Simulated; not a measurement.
Task: Each is relaxed and computed with plane-wave PAW PBE. Which is the only one with a gap?
(A) Si2W, Fddd (Si on 16f, W on 8a)
(B) AlV2C, P6_3/mmc (Al on 2d, V on 4f, C on 2a)
(C) SiC, wurtzite
(D) Y2Si, P-62m (Y on 3f, Y on 3g, Si on 1b, Si on 2c)

Result: C, SiC, wurtzite. SiC: gap 2.31 eV (indirect); Y2Si: metal; Si2W: metal; AlV2C: metal. Constructed cells (a structure type filled with these elements, in neither database checked): Y2Si, P-62m (Y on 3f, Y on 3g, Si on 1b, Si on 2c); Si2W, Fddd (Si on 16f, W on 8a). Not the usual ambient phase: Si2W, Fddd (Si on 16f, W on 8a). Began spin-polarised and lost the moments: AlV2C, P6_3/mmc (Al on 2d, V on 4f, C on 2a). All cells were relaxed under the symmetry of their starts (and spin orders); stability against distortions was not tested throughout. Rows with no word on spin ran without spin polarisation. Scalar-relativistic: spin–orbit coupling is off unless named, which matters more the heavier the elements.

Potentials: the later of the program's two PAW sets.
